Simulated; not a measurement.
## Zn: a jump of Sn

Method: DFT PBE, scalar-relativistic, plane waves, PAW. Settings: 420 eV cutoff, 4×4×4 k-mesh, shifted by half a step, Gaussian smearing of 0.10 eV, no spin polarisation.

In a supercell of 16 host sites, Sn trades places with a neighbouring Zn vacancy, moving 1.48 Å between the relaxed ends. Climbing-image nudged elastic band at fixed cell with images 0 (start) to 6 (end), the path measured over all atoms, converged to 0.05 eV/Å; the order of the saddle wasn't checked, and the small cell leaves errors of about a tenth of an eV.

Start:

```yaml
crystal:
  lattice:
    - [-3.92881, -3.92881, -3.92881]
    - [-3.92881, 3.92881, 3.92881]
    - [3.92881, 3.92881, -3.92881]
  atoms:
    - { symbol: Sn, position: [0.75000, 0.05846, 0.19154] }
    - { symbol: Zn, position: [0.50260, 0.99535, 0.50200] }
    - { symbol: Zn, position: [0.32427, 0.02433, 0.79994] }
    - { symbol: Zn, position: [0.75000, 0.47609, 0.77391] }
    - { symbol: Zn, position: [0.49202, 0.29427, 0.28189] }
    - { symbol: Zn, position: [0.26600, 0.23655, 0.52945] }
    - { symbol: Zn, position: [0.99740, 0.24275, 0.74940] }
    - { symbol: Zn, position: [0.00798, 0.96811, 0.95573] }
    - { symbol: Zn, position: [0.75000, 0.77251, 0.47749] }
    - { symbol: Zn, position: [0.49202, 0.71013, 0.69774] }
    - { symbol: Zn, position: [0.50260, 0.50060, 0.00725] }
    - { symbol: Zn, position: [0.17573, 0.45006, 0.22567] }
    - { symbol: Zn, position: [0.00798, 0.55226, 0.53987] }
    - { symbol: Zn, position: [0.23400, 0.72055, 0.01345] }
    - { symbol: Zn, position: [0.99740, 0.74800, 0.25465] }
```

Atom 1 jumps to (-3.469, -1.964, -2.424) Å.

(1) Give the energy along the band and the structure at its top.

Results:

(1)
| image | path (Å) | E − E(0) (eV) | Sn x (Å) | Sn y (Å) | Sn z (Å) | force on Sn (eV/Å) |
| --- | --- | --- | --- | --- | --- | --- |
| 0 | 0.00 | 0.000 | -2.424 | -1.964 | -3.469 | 0.00 |
| 1 | 0.31 | 0.040 | -2.578 | -1.964 | -3.316 | 0.17 |
| 2 | 0.62 | 0.119 | -2.758 | -1.964 | -3.135 | 0.18 |
| 3 | 0.93 | 0.160 | -2.947 | -1.964 | -2.947 | 0.00 |
| 4 | 1.24 | 0.119 | -3.135 | -1.964 | -2.758 | 0.18 |
| 5 | 1.55 | 0.040 | -3.316 | -1.964 | -2.578 | 0.17 |
| 6 | 1.86 | 0.000 | -3.469 | -1.964 | -2.424 | 0.00 |

Barrier 0.16 eV. Image 3:
```yaml
crystal:
  lattice:
    - [-3.92881, -3.92881, -3.92881]
    - [-3.92881, 3.92881, 3.92881]
    - [3.92881, 3.92881, -3.92881]
  atoms:
    - { symbol: Sn, position: [0.75000, 0.12500, 0.12500] }
    - { symbol: Zn, position: [0.50646, 0.00323, 0.50323] }
    - { symbol: Zn, position: [0.28003, 0.02247, 0.75755] }
    - { symbol: Zn, position: [0.75000, 0.47603, 0.77397] }
    - { symbol: Zn, position: [0.48800, 0.29012, 0.29012] }
    - { symbol: Zn, position: [0.21997, 0.22753, 0.49245] }
    - { symbol: Zn, position: [0.99354, 0.24677, 0.74677] }
    - { symbol: Zn, position: [0.01200, 0.95988, 0.95988] }
    - { symbol: Zn, position: [0.75000, 0.77397, 0.47603] }
    - { symbol: Zn, position: [0.48800, 0.69787, 0.69787] }
    - { symbol: Zn, position: [0.50646, 0.50323, 0.00323] }
    - { symbol: Zn, position: [0.21997, 0.49245, 0.22753] }
    - { symbol: Zn, position: [0.01200, 0.55213, 0.55213] }
    - { symbol: Zn, position: [0.28003, 0.75755, 0.02247] }
    - { symbol: Zn, position: [0.99354, 0.74677, 0.24677] }
```

Cost: 1 run of about 19 core-minutes, on Intel Xeon Platinum 8488C (Sapphire Rapids) (shared hosts).